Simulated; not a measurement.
Input file for the program:

Input:
```yaml
crystal:
  lattice:
    - [3.0563420272, 0.0, 0.0]
    - [-1.5281710136, 2.6468698382, 0.0]
    - [0.0, 0.0, 5.0160516282]
  atoms:
    - { symbol: Si, position: [0.3333333333, 0.6666666667, 0.4996008276] }
    - { symbol: Si, position: [0.6666666667, 0.3333333333, 0.9996008276] }
    - { symbol: C, position: [0.3333333333, 0.6666666667, 0.8753991724] }
    - { symbol: C, position: [0.6666666667, 0.3333333333, 0.3753991724] }
kpoints:
  mp_grid: { grid: [10, 10, 6] }
basis: { xc_grid: 2 }
hamiltonian:
  xc: lda
  pseudopotentials: { paw: { folder: ./paw }, kind: paw }
scf:
  occupations: { method: gaussian, width: 0.01 }
relax:
  f_tol: 0.002
  max_steps: 60
  cell: { stress_tol: 0.03 }
output: { eigenvalues: true }
```

Output (shortened):

```
Pseudopotential: Si, paw, valence charge 4
Pseudopotential: C, paw, valence charge 4
Functional definition: SPW92
Crystal: 4 atoms, lattice volume = 40.579 Å³
Basis set: ecut = 420 eV, 785 PW (Γ), exchange–correlation on 48×48×72 points (8 copies of the dense FFT grid, shifted against one another)
Bands: 12, of which v1, the nominal top of the filled ones, is band 8 counted from 1 (7 counted from 0)
Symmetry: 12 space group operations
Space group: P63mc (ITA 186), of the structure as read, at distance tolerance 3.4e-5 Å
k-points: 56 of 600 (time reversal used)
SCF iter   1: F=—  HF=-1707.609151 eV  |F-HF|=—  |Δ(HF+E_count)|=         —  Δρ=1.42e-1  dr2=9.81e0  ethr=3.10e-3  ⟨swp⟩=5.9  Hψ=4852  notcnv=0
preconditioner: auto → none
SCF iter   2: F=—  HF=-1704.608261 eV  |F-HF|=—  |Δ(HF+E_count)|=    3.00e0  Δρ=4.99e-2  dr2=6.47e-1  ethr=3.10e-3  ⟨swp⟩=4.1  Hψ=2228  notcnv=0
SCF iter   3: F=—  HF=-1704.417943 eV  |F-HF|=—  |Δ(HF+E_count)|=   1.90e-1  Δρ=1.87e-2  dr2=7.40e-2  ethr=3.10e-3  ⟨swp⟩=2.5  Hψ=1557  notcnv=0
SCF iter   4: F=—  HF=-1704.401119 eV  |F-HF|=—  |Δ(HF+E_count)|=   1.68e-2  Δρ=1.49e-3  dr2=5.09e-4  ethr=4.63e-4  ⟨swp⟩=2.1  Hψ=922  notcnv=0
SCF iter   5: F=—  HF=-1704.401247 eV  |F-HF|=—  |Δ(HF+E_count)|=   1.28e-4  Δρ=1.79e-4  dr2=4.39e-6  ethr=3.18e-6  ⟨swp⟩=2.4  Hψ=1236  notcnv=0
SCF iter   6: F=—  HF=-1704.401250 eV  |F-HF|=—  |Δ(HF+E_count)|=   2.35e-6  Δρ=3.71e-5  dr2=3.40e-7  ethr=2.75e-8  ⟨swp⟩=2.6  Hψ=1158  notcnv=0
SCF iter   7: F=-1704.401249 eV  HF=-1704.401249 eV  |F-HF|=4.38e-9  |Δ(HF+E_count)|=   9.72e-8  Δρ=7.46e-6  dr2=1.15e-8  ethr=6.25e-10  ⟨swp⟩=5.8  Hψ=3199  notcnv=0
SCF 1 converged in 7 iterations: F = -1704.401249 eV  dr2 = 1.15e-8
relax step   1: F+E_penalty+E_count = -1704.40124946 eV  Δ(F+E_penalty+E_count) = +0.000e0 eV  max|allowed force component| = 5.859e-4 eV/Å  Δτ_max = 0.0000 Å  P = +0.010 GPa  Ω = 40.579 Å³  (7 SCF iters, dr2 threshold 1.00e-7 eV, accepted)
Crystal: 4 atoms, lattice volume = 40.579 Å³
iter 1 solved again at ethr=6.50e-8 eV; its pass at ethr=3.10e-3 eV (dr2=1.04e-5 eV) is discarded
SCF iter   1: F=—  HF=-1704.401250 eV  |F-HF|=—  |Δ(HF+E_count)|=         —  Δρ=7.44e-6  dr2=1.14e-8  ethr=6.50e-8  ⟨swp⟩=3.8  Hψ=7347  notcnv=0
preconditioner: auto → none
SCF iter   2: F=—  HF=-1704.401249 eV  |F-HF|=—  |Δ(HF+E_count)|=   1.01e-6  Δρ=3.45e-6  dr2=1.97e-9  ethr=7.10e-11  ⟨swp⟩=2.6  Hψ=1171  notcnv=0
SCF iter   3: F=—  HF=-1704.401249 eV  |F-HF|=—  |Δ(HF+E_count)|=  3.68e-10  Δρ=8.29e-7  dr2=2.84e-10  ethr=1.23e-11  ⟨swp⟩=2.8  Hψ=1147  notcnv=0
SCF iter   4: F=-1704.401249 eV  HF=-1704.401249 eV  |F-HF|=9.09e-13  |Δ(HF+E_count)|=  8.46e-11  Δρ=1.18e-7  dr2=3.75e-12  ethr=1.00e-12  ⟨swp⟩=4.8  Hψ=3441  notcnv=0
SCF 2 converged in 4 iterations: F = -1704.401249 eV  dr2 = 3.75e-12
relax step   2: F+E_penalty+E_count = -1704.40124946 eV  Δ(F+E_penalty+E_count) = -1.216e-9 eV  max|allowed force component| = 5.987e-4 eV/Å  Δτ_max = 0.0000 Å  P = +0.010 GPa  Ω = 40.579 Å³  stress off target by 1.47e-2 GPa  SCF on the basis re-selected at …
basis re-selected at this cell: Δ(F+E_penalty+E_count) = -1.216e-9 eV, ΔP = +0.000 GPa vs the last step
the relaxation is at rest under the 12 symmetry operations that the run kept from its start: a minimum is not shown …
SCF converged after 4 iterations
Stability not checked: this state was not tested for a lower state beside it, because too few of the mixer's solves of this state at the end of the SCF gave a …
Free energy (F): -1704.401249 eV
Harris-Foulkes:  -1704.401249 eV  (|F-HF|=9.09e-13)
Internal energy: -1704.401249 eV  (E = F + TS)
E sigma→0 (E₀):  -1704.401249 eV
Fermi energy:    10.786339 eV
--- Per-component energies (eV) ---
  E_band       = 57.283661
  E_kinetic    = 268.760223
  E_local      = -193.514420  (includes V_loc(G=0)·N_el)
  E_nonlocal   = 94.742415
  E_hartree    = 63.589277
  E_xc         = -210.496411
  E_vxc        = -218.350547  (∫ρ·V_xc dr)
  E_paw        = -1155.295197  (= ΣΔE_a)
  E_vpaw       = -21.532673  (= ΣTr[D̂ρ^β])
  E_aug_tail   = 0.000095  (compensation charges beyond the density's cutoff)
  E_ewald      = -572.481557
  E_core_change = 0.294327  (= ΣΔE_core)
  E_smearing   =  0.000000  (= −TS)
  E_closure    = 0.000000  (closes the sum)
  Σ components = -1704.401249   (vs F -1704.401249, Δ=0.00e0)
  [band-id]    e_kinetic+e_local+e_nonlocal+2·e_hartree+e_vxc+e_vpaw+e_augmentation_tail = 57.283647   (vs E_band 57.283661, Δ=-1.38e-5)
--- Forces (eV/Å), atoms counted from 1 ---
  atom   1  Si     0.00000000     0.00000000    -0.00059866
  atom   2  Si     0.00000000     0.00000000    -0.00059866
  atom   3  C      0.00000000     0.00000000     0.00059884
  atom   4  C      0.00000000     0.00000000     0.00059884
  max |Σ_I F_I| component: 3.64e-7 eV/Å
--- Stress (GPa, compression-positive) ---
        0.014714       0.000000       0.000000
        0.000000       0.014714       0.000000
        0.000000       0.000000       0.000577
  P = ⅓ Tr σ = 0.0100 GPa (0.100 kbar)
--- Band table (eV; the first three rows and the last of 56) ---
  k-point 0: bands = ["-5.9994", "-2.3107", "0.8094", "8.3145", "8.3145", "9.5266", "9.6410", "9.6410", "14.5580", "16.0397", "16.3149", "16.3149"]
  k-point 1: bands = ["-5.8613", "-2.8922", "1.6135", "8.3911", "8.3911", "8.7970", "9.5377", "9.5377", "14.6818", "16.3589", "16.3589", "16.5551"]
  k-point 2: bands = ["-5.4508", "-3.8885", "3.2621", "7.1354", "8.6081", "8.6081", "9.2673", "9.2673", "15.0470", "16.3712", "16.5602", "16.5602"]
  k-point 55: bands = ["-1.1832", "-1.1832", "1.8799", "1.8799", "4.0944", "4.0944", "7.8385", "7.8385", "14.6003", "14.6003", "15.8421", "15.8421"]
--- Relaxed structure (1 steps of the walk, 1 accepted, 1 SCFs on fresh bases) ---
  F+E_penalty+E_count = -1704.40124946 eV   max|allowed force component| = 5.987e-4 eV/Å   (the final SCF, on the basis selected at the relaxed cell)
  cell:  # Å, volume = 40.5786 Å³
    - [3.0563420271946713, 0.0, 0.0]
    - [-1.5281710135973356, 2.646869838204615, 0.0]
    - [0.0, 0.0, 5.0160516282]
  atoms:
    - { symbol: Si, position: [0.3333333333333333, 0.6666666666666666, 0.4996008276000001] }
    - { symbol: Si, position: [0.6666666666666666, 0.3333333333333333, 0.9996008276] }
    - { symbol: C, position: [0.3333333333333333, 0.6666666666666666, 0.8753991724000001] }
    - { symbol: C, position: [0.6666666666666666, 0.3333333333333333, 0.37539917240000004] }
```

Cost: about 4 core-seconds (a rough figure) on shared cores.

Space group P6_3mc (wurtzite). The cell was relaxed with LDA under the symmetry of its start.

Potentials: the earlier of the program's two PAW sets. The files were generated under PBE; for other functionals the program regenerates the frozen cores, and for LDA and PBEsol the local potential too.

The program is a plane-wave DFT code.
